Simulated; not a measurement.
A surface is cut from this relaxed crystal of WBr$_{6}$:

```cif
data_structure
_symmetry_space_group_name_H-M 'R-3:H'
_symmetry_Int_Tables_number 148
_cell_length_a 6.4101
_cell_length_b 6.4101
_cell_length_c 17.3048
_cell_angle_alpha 90.000
_cell_angle_beta 90.000
_cell_angle_gamma 120.000
_cell_volume 615.78
loop_
_atom_site_label
_atom_site_type_symbol
_atom_site_symmetry_multiplicity
_atom_site_Wyckoff_symbol
_atom_site_fract_x
_atom_site_fract_y
_atom_site_fract_z
_atom_site_occupancy
Br1 Br 18 f 0.00422 0.31469 0.08166 1
W1 W 3 a 0.00000 0.00000 0.00000 1
```

Miller indices refer to the conventional cell of R-3 (No. 148), a = 6.410 Å, b = 6.410 Å, c = 17.305 Å, α = 90.00°, β = 90.00°, γ = 120.00°. The bulk's gap is 0.73 eV.

The (001) slab of 6 planes, 8.6 Å thick with 15 Å of vacuum as cut; outer planes Br (top) and Br (bottom).

Theory: DFT PBEsol, scalar-relativistic, plane waves, PAW. Settings: cutoff 420 eV, Γ-centred mesh 6×6×1 on the computed 14-atom cell, Gaussian smearing of 0.05 eV; no spin polarisation. The cell repeats along c with a dipole correction in the vacuum.

The cut is weakly bound, and this functional has no dispersion correction.

With the atoms at the bulk's places:

```json
{
  "Surface energy (mean of both faces)": "0.04 J/m²",
  "Gap of the slab on the mesh": "0.97 eV"
}
```

Q: What changes when all atoms relax?

A: The energy falls by 0.000 J/m² a face, and the largest move is 0.01 Å.

* Surface energy (mean of both faces): 0.04 J/m²
* Gap of the slab on the mesh: 0.97 eV

| plane (bottom to top) | atoms | spacing to next, bulk (Å) | relaxed (Å) | change (%) |
| --- | --- | --- | --- | --- |
| 1 | Br3 | 1.413 | 1.411 | -0.1 |
| 2 | W | 1.413 | 1.410 | -0.2 |
| 3 | Br3 | 2.942 | 2.932 | -0.3 |
| 4 | Br3 | 1.413 | 1.409 | -0.2 |
| 5 | W | 1.413 | 1.411 | -0.1 |
| 6 | Br3 |  |  |  |

Slabs this thin can still miss converged surface energies by a few hundredths of a J/m² and work functions by about a tenth of an eV.

Spin-orbit coupling is left out, which matters for the bands of heavy elements. WBr6 comes from a database of computed cells and wasn't matched to a measured crystal.

γ = (E_slab − N·E_bulk)/2A = 0.173 eV / (2 × 35.58 Å²) = 2.4 meV/Å² = 0.04 J/m², with N = 14 atoms. The cut crosses no short bond: it runs through the gap between layers; without a dispersion correction the cost comes out too low.

Wall times, where recorded: PBEsol single point (2 runs, 7 to 14 atoms), 11 to 17 s each; PBEsol cell relaxation (7 atoms), 29 s; PBEsol relaxation (14 atoms), 46 s. They ran on 4 threads of Arm Neoverse V1. Launch command: `dft run input.yaml --threads 4 --pin off --max-ram 10240MiB --backend cpu --events-out ev --progress --plain --runs-dir out`. The times give a sense of scale, and aren't a controlled comparison. The hosts were shared with other jobs. The program was a development build.
